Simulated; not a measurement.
## fluorite-structured ThI2

Level of theory: DFT, PBEsol, scalar-relativistic, no spin polarisation; plane waves to 420 eV with PAW datasets, Γ-centred 8×8×8 mesh, 0.05 eV Gaussian smearing; PAW files: the program's generated set soft_2.

```cif
data_structure
_symmetry_space_group_name_H-M 'Fm-3m'
_symmetry_Int_Tables_number 225
_cell_length_a 7.4847
_cell_length_b 7.4847
_cell_length_c 7.4847
_cell_angle_alpha 90.000
_cell_angle_beta 90.000
_cell_angle_gamma 90.000
_cell_volume 419.30
loop_
_atom_site_label
_atom_site_type_symbol
_atom_site_symmetry_multiplicity
_atom_site_Wyckoff_symbol
_atom_site_fract_x
_atom_site_fract_y
_atom_site_fract_z
_atom_site_occupancy
Th1 Th 4 a 0.00000 0.00000 0.00000 1
I1 I 8 c 0.25000 0.75000 0.75000 1
```

The start was a prototype's sites filled with these elements, not a measured cell.

Q: Which orbitals carry the states at the Fermi level, and how many states are there?

A: Within 0.1 eV of it: Th 6d 75 %, Th 5f 19 % (shares among the projected shells). The density of states at the Fermi level is about 4.7 states/eV per cell, averaged over 0.3 eV.

Density of states (tetrahedra, averaged over 0.3 eV; states/eV per cell of 3 atoms; energy in eV from the Fermi level; projections on Löwdin-orthogonalised atomic orbitals, summed over sites):

```csv
E,total,I 5p,Th 5f,Th 6d,Th 7s,Th 6p
-5.80,4.6,3.6,0.1,0.7,0.1,0.1
-5.50,3.8,3.0,0.1,0.5,0.1,0.0
-5.20,1.4,1.1,0.0,0.2,0.0,0.0
-4.90,2.6,2.1,0.1,0.2,0.0,0.0
-4.60,3.2,2.6,0.1,0.3,0.0,0.0
-4.30,3.0,2.5,0.1,0.3,0.0,0.0
-4.00,4.1,3.4,0.1,0.4,0.0,0.0
-3.70,5.2,4.4,0.2,0.5,0.0,0.0
-3.40,1.5,1.3,0.1,0.1,0.0,0.0
-3.10,0.1,0.0,0.0,0.0,0.0,0.0
-2.80,0.0,0.0,0.0,0.0,0.0,0.0
-2.50,0.0,0.0,0.0,0.0,0.0,0.0
-2.20,0.0,0.0,0.0,0.0,0.0,0.0
-1.90,0.0,0.0,0.0,0.0,0.0,0.0
-1.60,0.0,0.0,0.0,0.0,0.0,0.0
-1.30,0.0,0.0,0.0,0.0,0.0,0.0
-1.00,0.0,0.0,0.0,0.0,0.0,0.0
-0.70,0.3,0.0,0.0,0.2,0.1,0.0
-0.40,1.4,0.0,0.1,1.0,0.2,0.0
-0.10,5.5,0.1,0.9,3.8,0.2,0.0
0.20,4.4,0.1,0.9,3.1,0.1,0.0
0.50,6.9,0.1,4.5,1.7,0.1,0.0
0.80,17.7,0.1,15.2,1.7,0.1,0.0
```

A formal count (Th⁴⁺, I⁻) leaves 2 electrons a formula unit beyond the anions' closed shells. They go into the bands above the anion p states, which fits the metal found.

Scalar-relativistic only: spin–orbit splittings of the heavy atoms' levels are missing. Compounds of this kind are often insulators, so the metal found may come from the functional, which lacks a U or exact exchange, or from the structure.

Run time: a run of the PBEsol single point behind this (3 atoms in its input) took 14 s of wall time on 4 threads of Arm Neoverse N1. The command was `dft run input.yaml --threads 4 --pin off --max-ram 4096MiB --backend cpu --events-out ev --progress --plain --runs-dir out`. The host was shared, so the time is rough. The program was a development build.
